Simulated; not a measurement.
According to plane-wave PAW PBE+D3(BJ), BN in the hexagonal phase (P6_3mc; Pearson symbol hP12) relaxes to a = 2.506 Å, c = 19.800 Å. B on 2a has 3 nearest neighbours from 1.45 Å (trigonal planar); N on 2b has 3 nearest neighbours from 1.45 Å (trigonal planar); B on 2b has 3 nearest neighbours from 1.45 Å (trigonal planar); N on 2b has 3 nearest neighbours from 1.45 Å (trigonal planar). Its formation energy from the elements is -1.25 eV/atom, with no fitted shifts.

It is gapped at this level: 4.16 eV (indirect). The valence maximum lies on the K–Γ line, 7 % of the way from K and the conduction minimum at M (3 equivalent valleys). Electrons at the band edge weigh 0.26, 1.1, 2.7 mₑ (principal values).

An equation-of-state fit gives a bulk modulus of 27.9 GPa.

The start of the workflow was typed in or built on a structure type. Its sites differ from those of the usual phase in this space group: another stacking or structure type. The cell was relaxed with PBE+D3(BJ) under the symmetry of its start; whether a distortion lowers the energy is not shown. The references are the lowest solids computed at this level, not always the standard phases (solids in place of the gases).

Potentials: the earlier of the program's two PAW sets.
